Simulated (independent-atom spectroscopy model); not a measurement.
Simulated ion backscattering from a thin film (Rutherford cross sections with L'Ecuyer screening, mean atomic weights, no energy loss or resonances); ideal resolution, and atoms about as light as the ion give no peak. Conditions: 2.3 MeV ⁴He ions, scattering angle 120°.

Question: Which composition gives this spectrum?

```
energy (keV)  relative intensity
        1209                 8.6
        1356                 3.3
        2116               100.0
```

In this model the signal per atom, relative to the largest, is 0.0216 for the peak at 1209, 0.0328 for the peak at 1356, 1.00 for the peak at 2116.

A. Na₂NdF₈
B. Na₂Nd₂F₃
C. Na₂Nd₃F₃
D. NaNdF₄

Answer: D. Assignments: 1209 F, 1356 Na, 2116 Nd. Intensity over signal per atom gives F 8.6/0.0216 ≈ 400, Na 3.3/0.0328 ≈ 100, Nd 100.0/1.00 ≈ 100, in the ratio 4 : 1 : 1.
